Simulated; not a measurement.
The relaxed structure here is a generated cell of WSe2: the first start was made by placing the elements on the sites of a structure type, and the end was not matched to a known phase here, so it may be hypothetical. Known forms of WSe2 include space group No. 194.

The end point of a relaxation of WSe2. Space group I4₁/amd (No. 141), anatase type. Computed with PBEsol (plane waves to 420 eV, PAW, scalar-relativistic).

Space group I4₁/amd, origin choice 1 (No. 141); a = 4.9816 Å, b = 4.9816 Å, c = 9.1568 Å, α = 90.00°, β = 90.00°, γ = 90.00°

| atom | site | symmetry | x | y | z |
|---|---|---|---|---|---|
| W | 4b | -4m2 | 0.0000 | 0.0000 | 0.5000 |
| Se | 8e | 2mm. | 0.0000 | 0.0000 | 0.2199 |
(The calculation used a cell of 6 atoms; values per cell refer to that cell.)

Volume per atom: 18.94 Å³
Band gap: zero (metallic)
Density of states at the Fermi level: about 0.62 states/eV/atom (0.05 eV Fermi–Dirac broadening, 13×13×13 k-mesh)
Shortest distances: Se–W 2.51 Å; Se–Se 3.04 Å; W–W 3.38 Å
k-mesh: 13×13×13

Band energies at high-symmetry points (eV from the Fermi level; labels of this space group; no spin-orbit coupling), from −5 eV up to 3.1 eV:

```json
[
 {"point": "Γ", "energies": "-4.87 -4.72 -3.10 -3.10 -2.61 -1.23 -1.23 -0.56 -0.33 -0.30 0.00 0.13 0.13 1.10 1.36 1.36 2.25 2.45"},
 {"point": "X", "energies": "-4.25 -4.25 -3.13 -3.13 -1.40 -1.40 0.23 0.23 1.24 1.24 1.61 1.61"},
 {"point": "P", "energies": "-4.75 -4.75 -2.60 -2.60 -1.43 -1.43 0.34 0.34 0.89 0.89 2.04 2.04"},
 {"point": "N", "energies": "-4.63 -4.28 -4.00 -3.52 -3.40 -1.31 -0.98 -0.96 -0.06 0.15 0.18 0.95 1.28 1.42 1.94"},
 {"point": "M", "energies": "-4.94 -4.94 -3.21 -3.21 -2.98 -2.98 -2.59 -2.59 -2.11 -2.11 -1.70 -1.70 -1.32 -1.32 0.00 0.00 1.71 1.71 2.29 2.29"},
 {"point": "S", "energies": "-4.44 -4.18 -3.76 -2.46 -2.43 -2.41 -2.19 -1.46 -0.39 0.06 0.31 0.64 1.03 1.57 2.27"},
 {"point": "S0", "energies": "-4.44 -4.18 -3.76 -2.46 -2.43 -2.41 -2.19 -1.46 -0.39 0.06 0.31 0.64 1.03 1.57 2.27"},
 {"point": "R", "energies": "-4.11 -4.11 -3.24 -3.24 -1.62 -1.62 -0.26 -0.26 0.87 0.87 1.49 1.49"}
]
```

No spin polarisation in the result.

The run could not lose the symmetry of its start, so the end can be a saddle point.
